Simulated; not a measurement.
Data:

TlI:
```cif
data_ITl
_chemical_formula_sum 'Tl1 I1'
_space_group_name_H-M_alt 'Pm-3m'
_space_group_IT_number 221
_space_group_name_Hall '-P 4 2 3'
_cell_length_a 4.24541
_cell_length_b 4.24541
_cell_length_c 4.24541
_cell_angle_alpha 90.000
_cell_angle_beta 90.000
_cell_angle_gamma 90.000
loop_
_atom_site_label
_atom_site_type_symbol
_atom_site_symmetry_multiplicity
_atom_site_Wyckoff_symbol
_atom_site_fract_x
_atom_site_fract_y
_atom_site_fract_z
_atom_site_occupancy
Tl1 Tl 1 a 0.00000 0.00000 0.00000 1
I1 I 1 b 0.50000 0.50000 0.50000 1
```

This is the r²SCAN+D4-relaxed structure.

Q: All from r²SCAN+D4 (plane waves, PAW), unless another level is named. Predict the Bader charges.

A: Tl +0.62, I -0.62 e.

The workflow started from a Materials Project entry (that database holds measured and hypothetical structures alike); the Crystallography Open Database files this formula in space group No. 221, but the cells were not matched. Its standing as an ambient phase is unchecked. The cell was relaxed with r²SCAN+D4 under the symmetry of its start; its stability against distortions is not shown here. Scalar-relativistic: spin–orbit coupling is off unless named, which matters more the heavier the elements.

Potentials: the later of the program's two PAW sets.
